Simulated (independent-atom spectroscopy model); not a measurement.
## Angle-resolved photoemission from 1.7 nm V on Si

Simulated: angle-resolved photoelectron peak ratio of a uniform film on a substrate, with effective attenuation lengths from TPP-2M inelastic mean free paths (nominal band gaps) corrected for elastic scattering by the single-scattering albedo, Dirac-Hartree-Slater cross sections, magic-angle geometry in the dipole approximation. Angles are from the surface normal. Film V (5.89 g/cm³) on Si (2.33 g/cm³), photon energy 1486.7 eV, peaks V 2p3/2 (film) and Si 2s (substrate).

Attenuation lengths: 1.51 nm for the film peak in the film, 1.98 nm for the substrate peak in the film and 2.75 nm in the substrate.

The ratio is R = R∞·[1 − exp(−d/(L_f cos θ))]/exp(−d/(L_s cos θ)), with L_f and L_s the first two lengths and R∞ = 4.957 the ratio of the bulk signals, which holds the third.

| emission angle (°) | film/substrate ratio |
| --- | --- |
| 0 | 7.90 |
| 10 | 8.07 |
| 20 | 8.63 |
| 30 | 9.71 |
| 40 | 11.7 |
| 45 | 13.3 |
| 50 | 15.6 |
| 55 | 19.0 |
